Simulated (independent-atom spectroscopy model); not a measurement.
Simulated without chemical shifts from Dirac-Slater cross sections, dipole angular factors and TPP-2M paths; analyser transmission is flat. The TPP-2M gap parameter is set to 0, which shortens the paths if the solid is an insulator. The tabulated P 2p energy lies about 5 eV above that of elemental phosphorus, near the values of phosphates. Listed are full shells bound by more than 14 eV, with kinetic energy above 150 eV and area above 1 % of the strongest (a doublet is listed only if both partners pass the cuts on binding and kinetic energy, and then whole if its stronger partner passes 1 %); Auger lines and the 2s levels of N, O and F are left out, and shallow levels are bands in real solids. Conditions: photon energy 1486.7 eV, 90° between source and analyser; density 2.21 g/cm³.

Problem. Every element of the compound shows at least one peak. Which elements are present, and in what ratio?

| binding energy (eV) | relative intensity |
| --- | --- |
| 16.2 | 1.1 |
| 30.5 | 4.6 |
| 63.5 | 12.4 |
| 135.3 | 6.3 |
| 136.2 | 3.2 |
| 162.5 | 34.9 |
| 163.6 | 17.8 |
| 189.3 | 10.8 |
| 230.9 | 51.1 |
| 1070.8 | 100.0 |

In this model the signal per atom, relative to the largest, is 0.324 for the peak at 189.3, 1.00 for the peak at 1070.8, 0.383 for the peak at 230.9.

Solution. Na₃PS₄. Assignments: 16.2 P 3s, 30.5 Na 2p, 63.5 Na 2s, 135.3 P 2p3/2, 136.2 P 2p1/2, 162.5 S 2p3/2, 163.6 S 2p1/2, 189.3 P 2s, 230.9 S 2s, 1070.8 Na 1s. Intensity over signal per atom gives P 10.8/0.324 ≈ 33, Na 100.0/1.00 ≈ 100, S 51.1/0.383 ≈ 130, in the ratio 1 : 3 : 4.
